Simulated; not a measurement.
TaC:
```yaml
crystal:
  lattice:
    - [3.02219, 0.00000, 0.00000]
    - [-1.51109, 2.61729, 0.00000]
    - [0.00000, 0.00000, 2.85974]
  atoms:
    - { symbol: Ta, position: [0.00000, 0.00000, 0.00000] }
    - { symbol: C, position: [0.33333, 0.66667, 0.50000] }
```

Relaxed with PBEsol. Special points in fractions of this cell's reciprocal vectors: Γ (0.000, 0.000, 0.000); M (0.500, 0.000, 0.000); K (0.333, 0.333, 0.000); A (0.000, 0.000, 0.500); L (0.500, 0.000, 0.500); H (0.333, 0.333, 0.500).

Question: List the band energies nearest the Fermi level at these points for the unnamed program at the PBEsol with spin–orbit coupling level (PAW).

Answer: In eV from the Fermi level; about four levels below and three above (degenerate sets whole), none deeper than 8.9 eV; points with the same levels are listed once.

```csv
k,below,above
Γ,-2.45 -2.45 -2.23 -2.23,0.99 0.99 4.88 4.88
M,-2.19 -2.19 -2.02 -2.02,0.13 0.13 4.17 4.17
K,-3.95 -3.32 -1.96 -1.86,1.85 2.20 2.22
A,-1.07 -1.07 -0.97 -0.97,0.63 0.63 1.12 1.12
L,-3.22 -3.22 -3.15 -3.15,1.08 1.08 5.80 5.80
H,-4.55 -4.07 -0.81 -0.60,0.55 0.61 5.72
```

Space group P-6m2. The start of the workflow was typed in or built on a structure type; the Crystallography Open Database copy checked does not list it. It is not the phase usual at ambient conditions (space group No. 225). Symmetry was held in the PBEsol relaxation; of distortions, only those at the zone centre were tested. The run is not spin-polarised.

Potentials: the earlier of the program's two PAW sets. The files were generated under PBE; for other functionals the program regenerates the frozen cores, and for LDA and PBEsol the local potential too.
